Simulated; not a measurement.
Input file for the unnamed code:

Unnamed-code input:
```yaml
crystal:
  lattice:
    - [2.2624445664, 1.3062229795, 3.8854399976]
    - [-2.2624445664, 1.3062229795, 3.8854399976]
    - [0.0, -2.6124459589, 3.8854399976]
  atoms:
    - { symbol: Bi, position: [0.2365596121, 0.2365596121, 0.2365596121] }
    - { symbol: Bi, position: [0.7634403879, 0.7634403879, 0.7634403879] }
kpoints:
  mp_grid: { grid: [11, 11, 11] }
basis: { xc_grid: 2 }
hamiltonian:
  xc: pbesol
  pseudopotentials: { paw: { folder: ./paw }, kind: paw }
scf:
  occupations: { method: gaussian, width: 0.1 }
relax:
  f_tol: 0.01
  max_steps: 60
  cell: { stress_tol: 0.008 }
output: { eigenvalues: true }
```

Output (shortened):

```
Relaxation: its limit of steps is 60 (relax.max_steps)
Pseudopotentials: kind: paw
Pseudopotential: Bi, paw, valence charge 15
Functional definition: PBEsol
Crystal: 2 atoms, lattice volume = 68.895 Å³
Basis set: ecut = 420 eV, 1333 PW (Γ), exchange–correlation on 64×64×64 points (8 copies of the dense FFT grid, shifted against one another)
Bands: 19, of which v1, the nominal top of the filled ones, is band 15 counted from 1 (14 counted from 0)
Symmetry: 12 space group operations
Space group: R-3m (ITA 166), of the structure as read, at distance tolerance 4.1e-5 Å
k-points: 146 of 1331
PAW frozen core: Bi, regenerated for the run's functional, and the local potential with it
Initial density: superposition of atomic densities (chi_scale 0.1, normalization cell)
Initial wavefunctions: pseudopotential atomic-orbital guess
Eigensolver: davidson
Functional: x = pbesol(κ = 0.804, μ = 0.12345679012345678), c = pbesol(β = 0.046)
all-band conjugate gradients solve this SCF's bands
SCF 1 converged in 6 iterations: F = -24488.934422 eV  dr2 = 5.37e-8
relax step   1: F+E_penalty+E_count = -24488.93442228 eV  Δ(F+E_penalty+E_count) = +0.000e0 eV  max|allowed force component| = 8.459e-3 eV/Å  Δτ_max = 0.0000 Å  P = +0.012 GPa  Ω = 68.895 Å³  (6 SCF iters, dr2 threshold 1.00e-7 eV, accepted)
density extrapolation: transplant  |δρ|_rms = 1.054e-2 e/Å³  SAD shift = 2.343e-3 e/Å³
Crystal: 2 atoms, lattice volume = 68.909 Å³
Initial density: handed on by an earlier stage of this run
Initial wavefunctions: those handed on with the density
SCF 2 converged in 6 iterations: F = -24488.934428 eV  dr2 = 6.81e-14
relax step   2: F+E_penalty+E_count = -24488.93442830 eV  Δ(F+E_penalty+E_count) = -6.013e-6 eV  max|allowed force component| = 2.916e-3 eV/Å  Δτ_max = 0.0014 Å  P = -0.024 GPa  Ω = 68.909 Å³  energy of the carried Pulay correction = -9.827e-7 eV  (6 SCF …
density extrapolation: transplant  |δρ|_rms = 1.052e-2 e/Å³  SAD shift = 4.327e-4 e/Å³
Crystal: 2 atoms, lattice volume = 68.888 Å³
SCF 3 converged in 7 iterations: F = -24488.934434 eV  dr2 = 6.15e-16
relax step   3: F+E_penalty+E_count = -24488.93443353 eV  Δ(F+E_penalty+E_count) = -5.235e-6 eV  max|allowed force component| = 2.173e-4 eV/Å  Δτ_max = 0.0002 Å  P = -0.006 GPa  Ω = 68.888 Å³  energy of the carried Pulay correction = +4.758e-7 eV  (7 SCF …
density extrapolation: transplant  |δρ|_rms = 1.053e-2 e/Å³  SAD shift = 3.003e-4 e/Å³
Crystal: 2 atoms, lattice volume = 68.875 Å³
SCF 4 converged in 7 iterations: F = -24488.934436 eV  dr2 = 5.34e-16
relax step   4: F+E_penalty+E_count = -24488.93443556 eV  Δ(F+E_penalty+E_count) = -2.029e-6 eV  max|allowed force component| = 6.678e-4 eV/Å  Δτ_max = 0.0001 Å  P = +0.000 GPa  Ω = 68.875 Å³  energy of the carried Pulay correction = +1.410e-6 eV  (7 SCF …
Crystal: 2 atoms, lattice volume = 68.875 Å³
Initial wavefunctions: pseudopotential atomic-orbital guess (no wavefunctions were taken with the density)
SCF 5 converged in 8 iterations: F = -24488.934434 eV  dr2 = 1.16e-17
relax step   5: F+E_penalty+E_count = -24488.93443398 eV  Δ(F+E_penalty+E_count) = +1.581e-6 eV  max|allowed force component| = 6.674e-4 eV/Å  Δτ_max = 0.0000 Å  P = +0.000 GPa  Ω = 68.875 Å³  stress off target by 2.52e-3 GPa  SCF on the basis re-selected at …
SCF converged after 8 iterations
Stability not checked: this state was not tested for a lower state beside it, because too few of the mixer's solves of this state at the end of the SCF gave a …
Free energy (F): -24488.934434 eV
Harris-Foulkes:  -24488.934434 eV  (|F-HF|=3.64e-12)
Internal energy: -24488.933626 eV  (E = F + TS)
E sigma→0 (E₀):  -24488.934030 eV
Entropy (-TS):   -0.000808 eV (-0.404 meV/atom)
Fermi energy:    9.883781 eV
--- Per-component energies (eV) ---
  E_band       = -212.203229
  E_kinetic    = 508.772382
  E_local      = -2678.278387  (includes V_loc(G=0)·N_el)
  E_nonlocal   = 820.633606
  E_hartree    = 995.044470
  E_xc         = -300.609207
  E_vxc        = -261.639720  (∫ρ·V_xc dr)
  E_paw        = -21019.207472  (= ΣΔE_a)
  E_vpaw       = -591.780462  (= ΣTr[D̂ρ^β])
  E_aug_tail   = 0.000411  (compensation charges beyond the density's cutoff)
  E_ewald      = -2815.469018
  E_core_change = 0.179589  (= ΣΔE_core)
  E_smearing   = -0.000808  (= −TS)
  E_closure    = 0.000000  (closes the sum)
  Σ components = -24488.934434   (vs F -24488.934434, Δ=0.00e0)
--- Forces (eV/Å), atoms counted from 1 ---
  atom   1  Bi     0.00000000     0.00000000     0.00066741
  atom   2  Bi     0.00000000     0.00000000    -0.00066741
  max |Σ_I F_I| component: 0.00e0 eV/Å
--- Stress (GPa, compression-positive) ---
        0.001641       0.000000       0.000000
        0.000000       0.001641       0.000000
        0.000000       0.000000      -0.002518
  P = ⅓ Tr σ = 0.0003 GPa (0.003 kbar)
  The stress holds the Pulay correction. Without it, at fixed plane waves, as pw.x and ABINIT print it: P = -0.0108 GPa
  The stress includes an estimate of the error left by incomplete SCF convergence (largest component  0.0000 GPa; it does not cover the PAW one-centre terms).
--- Band table (eV; the first three rows and the last of 146) ---
  k-point 0: bands = ["-13.0031", "-13.0031", "-12.8444", "-12.8444", "-12.8332", "-12.6518", "-12.6435", "-12.6435", "-12.5157", "-12.5157", "-3.3148", "2.4744", "8.3764", "8.6452", "8.6452", "12.6139", "12.9332", "12.9332", "15.3827"]
  k-point 1: bands = ["-12.9961", "-12.9949", "-12.8413", "-12.8397", "-12.8289", "-12.6556", "-12.6474", "-12.6464", "-12.5250", "-12.5233", "-3.2356", "2.2808", "8.4173", "8.6476", "8.6613", "12.4165", "12.5451", "12.7075", "15.0425"]
  k-point 2: bands = ["-12.9758", "-12.9707", "-12.8328", "-12.8261", "-12.8161", "-12.6680", "-12.6590", "-12.6542", "-12.5513", "-12.5450", "-2.9997", "1.7573", "8.4910", "8.6629", "8.7371", "11.6442", "12.0473", "12.1683", "14.8571"]
  k-point 145: bands = ["-12.8927", "-12.8904", "-12.7998", "-12.7972", "-12.7823", "-12.6985", "-12.6814", "-12.6803", "-12.6392", "-12.6387", "-1.8467", "-0.2295", "7.8864", "8.9870", "9.3044", "10.4353", "10.8551", "11.9139", "16.7589"]
  band table: 19 of 19 bands, residual norms ≤ 1.0e-3 eV
--- Relaxed structure (4 steps of the walk, 4 accepted, 1 SCFs on fresh bases) ---
  F+E_penalty+E_count = -24488.93443398 eV   max|allowed force component| = 6.674e-4 eV/Å   (the final SCF, on the basis selected at the relaxed cell)
to start a new deck from the relaxed geometry:
  cell:  # Å, volume = 68.8746 Å³
    - [2.262638194251917, 1.3063347705467319, 3.8836329097704954]
    - [-2.262638194251917, 1.3063347705467319, 3.8836329097704954]
    - [0.0, -2.6126695410434877, 3.8836329097873064]
  atoms:
    - { symbol: Bi, position: [0.2366716400892432, 0.2366716400892432, 0.23667164008924316] }
    - { symbol: Bi, position: [0.7633283599107565, 0.7633283599107565, 0.7633283599107563] }
```

Cost: around 40 core-seconds (rough) on shared cores.

The cell was relaxed with PBEsol under the symmetry of its start. Spin–orbit coupling is left out wherever it is not named.

Potentials: the earlier of the program's two PAW sets. The files were generated under PBE; for other functionals the program regenerates the frozen cores, and for LDA and PBEsol the local potential too.

The unnamed code is a plane-wave DFT program.
